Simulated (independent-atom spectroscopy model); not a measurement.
**X-ray reflectivity of AlN / SrTiO₃**

Simulated: specular X-ray reflectivity by Parratt recursion with Névot-Croce roughness and Henke factors; no beam divergence or background; θ is the grazing angle of incidence, not 2θ. Photon energy 8047.8 eV; layers from the top.

```
 layer  density (g/cm³)  thickness (nm)  roughness of its top (nm)
   AlN             2.93            20.7                       0.71
SrTiO₃             5.12       substrate                       0.94
```

```tsv
θ (°)	log₁₀ R
0.1	-0.01
0.15	-0.01
0.2	-0.02
0.25	-0.04
0.3	-0.32
0.35	-0.95
0.4	-3.04
0.45	-1.95
0.5	-1.93
0.55	-2.56
0.6	-3.56
0.65	-2.73
0.7	-2.77
0.75	-3.35
0.8	-4.05
0.85	-3.41
0.9	-3.41
0.95	-3.90
1	-4.56
1.05	-4.05
1.1	-3.99
1.15	-4.37
1.2	-4.98
1.25	-4.66
1.3	-4.55
1.35	-4.83
1.4	-5.36
1.45	-5.25
1.5	-5.11
1.55	-5.31
1.6	-5.74
1.65	-5.81
1.7	-5.68
1.75	-5.81
1.8	-6.16
1.85	-6.34
1.9	-6.26
1.95	-6.34
2	-6.62
2.05	-6.85
2.1	-6.84
2.15	-6.90
2.2	-7.12
2.25	-7.35
2.3	-7.42
2.35	-7.49
2.4	-7.66
2.45	-7.88
2.5	-8.01
2.55	-8.09
2.6	-8.24
2.65	-8.45
2.7	-8.60
2.75	-8.71
2.8	-8.86
```

The reflectivity stays below one half from 0.3° on. Away from its ends the grid shows 8 minima deeper than 0.02 in log₁₀ R, and log₁₀ R is -8.9 at 2.8°.
